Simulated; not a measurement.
Input:

Input:
```yaml
crystal:
  lattice:
    - [4.9714272267, 0.0, 0.0]
    - [-2.4857136134, 4.3053822714, 0.0]
    - [0.0, 0.0, 3.1121060794]
  atoms:
    - { symbol: Zr, position: [0.0, 0.0, 0.0] }
    - { symbol: Zr, position: [0.3333333333, 0.6666666667, 0.5] }
    - { symbol: Zr, position: [0.6666666667, 0.3333333333, 0.5] }
kpoints:
  mp_grid: { grid: [10, 10, 13] }
  band_path:
    path:
      - [[0.0, 0.0, 0.0], [0.5, 0.0, 0.0], [0.3333333333, 0.3333333333, 0.0], [0.0, 0.0, 0.0], [0.0, 0.0, 0.5], [0.5, 0.0, 0.5], [0.3333333333, 0.3333333333, 0.5], [0.0, 0.0, 0.5]]  # Γ-M-K-Γ-A-L-H-A
      - [[0.5, 0.0, 0.5], [0.5, 0.0, 0.0]]  # L-M
      - [[0.3333333333, 0.3333333333, 0.5], [0.3333333333, 0.3333333333, 0.0]]  # H-K
    npoints: 12
basis: { xc_grid: 2 }
hamiltonian:
  xc: pbesol
  pseudopotentials: { paw: { folder: ./paw }, kind: paw }
scf:
  n_extra_bands: 8
  convergence: { dr2_threshold: 0.0000000001 }
  occupations: { method: gaussian, width: 0.1 }
checkpoint: { write: metal.run }
output:
  forces: true
  stress: true
  eigenvalues: true
  cutoff_correction: 700 eV
  dos:
    e_range: [-15.0, 12.0]
    de: 0.05
    nscf_kmesh: { grid: [15, 15, 20] }
    projected: { site_lists: { cell: [Zr] } }
```

Output (shortened):

```
Pseudopotential: Zr, paw, valence charge 12
Functional definition: PBEsol
Crystal: 3 atoms, lattice volume = 66.611 Å³
Basis set: ecut = 420 eV, 1325 PW (Γ), exchange–correlation on 72×72×48 points (8 copies of the dense FFT grid, shifted against one another)
Bands: 26, of which v1, the nominal top of the filled ones, is band 18 counted from 1 (17 counted from 0)
Symmetry: 24 space group operations
Space group: P6/mmm (ITA 191), of the structure as read, at distance tolerance 4.1e-5 Å
k-points: 98 of 1300
SCF iter   1: F=—  HF=-12386.372013 eV  |F-HF|=—  |Δ(HF+E_count)|=         —  Δρ=3.19e-2  dr2=1.03e0  ethr=3.10e-3  ⟨swp⟩=5.3  Hψ=9366  notcnv=0
preconditioner: auto → none
SCF iter   2: F=—  HF=-12386.151200 eV  |F-HF|=—  |Δ(HF+E_count)|=   2.21e-1  Δρ=2.08e-2  dr2=4.74e-1  ethr=2.86e-3  ⟨swp⟩=2.0  Hψ=3840  notcnv=0  defer=224
SCF iter   3: F=—  HF=-12386.011632 eV  |F-HF|=—  |Δ(HF+E_count)|=   1.40e-1  Δρ=2.50e-3  dr2=5.14e-3  ethr=1.32e-3  ⟨swp⟩=2.8  Hψ=4358  notcnv=0  defer=229
SCF iter   4: F=—  HF=-12386.011028 eV  |F-HF|=—  |Δ(HF+E_count)|=   6.04e-4  Δρ=6.81e-4  dr2=5.16e-4  ethr=1.43e-5  ⟨swp⟩=2.1  Hψ=3058  notcnv=0  defer=229
SCF iter   5: F=—  HF=-12386.010977 eV  |F-HF|=—  |Δ(HF+E_count)|=   5.08e-5  Δρ=2.30e-4  dr2=4.03e-5  ethr=1.43e-6  ⟨swp⟩=2.2  Hψ=3606  notcnv=0  defer=229
SCF iter   6: F=—  HF=-12386.010966 eV  |F-HF|=—  |Δ(HF+E_count)|=   1.09e-5  Δρ=5.71e-5  dr2=2.36e-6  ethr=1.12e-7  ⟨swp⟩=2.7  Hψ=3902  notcnv=0  defer=229
SCF iter   7: F=—  HF=-12386.010966 eV  |F-HF|=—  |Δ(HF+E_count)|=   6.16e-8  Δρ=1.18e-5  dr2=1.07e-7  ethr=6.55e-9  ⟨swp⟩=2.8  Hψ=4394  notcnv=0  defer=227
SCF iter   8: F=—  HF=-12386.010966 eV  |F-HF|=—  |Δ(HF+E_count)|=   1.39e-8  Δρ=1.62e-6  dr2=1.23e-9  ethr=2.97e-10  ⟨swp⟩=2.5  Hψ=3480  notcnv=0  defer=227
SCF iter   9: F=-12386.010966 eV  HF=-12386.010966 eV  |F-HF|=1.46e-11  |Δ(HF+E_count)|=  2.18e-11  Δρ=1.53e-7  dr2=2.02e-11  ethr=1.00e-12  ⟨swp⟩=9.3  Hψ=10722  notcnv=0
SCF 1 converged in 9 iterations: F = -12386.010966 eV  dr2 = 2.02e-11
NSCF: frozen V_eff on 111 k-points
NSCF: frozen V_eff on 297 k-points
SCF converged after 9 iterations
Free energy (F): -12386.010966 eV
Harris-Foulkes:  -12386.010966 eV  (|F-HF|=1.46e-11)
Internal energy: -12385.997701 eV  (E = F + TS)
E sigma→0 (E₀):  -12386.004334 eV
Entropy (-TS):   -0.013265 eV (-4.422 meV/atom)
Estimated correction to a cutoff of 700 eV: -0.000757 eV
Fermi energy:    14.484075 eV
--- Per-component energies (eV) ---
  E_band       = -266.591721
  E_kinetic    = 950.003003
  E_local      = -1759.527103  (includes V_loc(G=0)·N_el)
  E_nonlocal   = 231.146865
  E_hartree    = 572.869957
  E_xc         = -461.177280
  E_vxc        = -547.485280  (∫ρ·V_xc dr)
  E_paw        = -8729.941387  (= ΣΔE_a)
  E_vpaw       = -286.469068  (= ΣTr[D̂ρ^β])
  E_aug_tail   = -0.000075  (compensation charges beyond the density's cutoff)
  E_ewald      = -3189.868846
  E_core_change = 0.497163  (= ΣΔE_core)
  E_smearing   = -0.013265  (= −TS)
  E_closure    =  0.000000  (closes the sum)
  Σ components = -12386.010966   (vs F -12386.010966, Δ=0.00e0)
  [band-id]    e_kinetic+e_local+e_nonlocal+2·e_hartree+e_vxc+e_vpaw+e_augmentation_tail = -266.591743   (vs E_band -266.591721, Δ=-2.20e-5)
--- Forces (eV/Å), atoms counted from 1 ---
  atom   1  Zr     0.00000000     0.00000000     0.00000000
  atom   2  Zr     0.00000000     0.00000000     0.00000000
  atom   3  Zr     0.00000000     0.00000000     0.00000000
  max |Σ_I F_I| component: 3.70e-17 eV/Å
--- Stress (GPa, compression-positive) ---
        0.002863       0.000000       0.000000
        0.000000       0.002863       0.000000
        0.000000       0.000000       0.001770
  P = ⅓ Tr σ = 0.0025 GPa (0.025 kbar)
--- Band table (eV; the first three rows and the last of 98) ---
  k-point 0: bands = ["-34.1775", "-33.9109", "-33.6896", "-12.4083", "-12.4083", "-12.3734", "-12.3734", "-11.8810", "-11.5809", "-11.4595", "-11.4209", "-11.4209", "8.8984", "11.9980", "14.0035", "14.0035", "14.0566", "14.0566", "14.3136", "15.3490", …
  k-point 1: bands = ["-34.1724", "-33.9084", "-33.6860", "-12.4029", "-12.4029", "-12.3638", "-12.3638", "-11.9177", "-11.6268", "-11.4969", "-11.4230", "-11.4230", "9.0359", "12.1496", "13.8352", "13.8352", "13.9527", "13.9527", "14.5364", "15.5002", …
  k-point 2: bands = ["-34.1582", "-33.9015", "-33.6759", "-12.3880", "-12.3880", "-12.3367", "-12.3367", "-12.0175", "-11.7530", "-11.5994", "-11.4293", "-11.4293", "9.4287", "12.5598", "13.4117", "13.4117", "13.6777", "13.6777", "15.1901", "15.9553", …
  k-point 97: bands = ["-34.0858", "-33.7650", "-33.7340", "-12.7201", "-12.4481", "-12.3839", "-12.1543", "-12.0209", "-11.9815", "-11.9535", "-11.8217", "-11.3443", "11.4043", "12.6019", "13.1061", "13.2915", "13.3737", "13.5480", "14.6701", "15.1756", …
```

Cost: about 40 core-seconds (a rough figure) on shared cores.

This is a known high-pressure phase of the composition, computed here at zero pressure and temperature. Symmetry was held in the PBEsol relaxation; of distortions, only those at the zone centre were tested. The run is not spin-polarised. Spin–orbit coupling is left out wherever it is not named.

Potentials: the earlier of the program's two PAW sets. The files were generated under PBE; for other functionals the program regenerates the frozen cores, and for LDA and PBEsol the local potential too.

The program is a plane-wave DFT code.
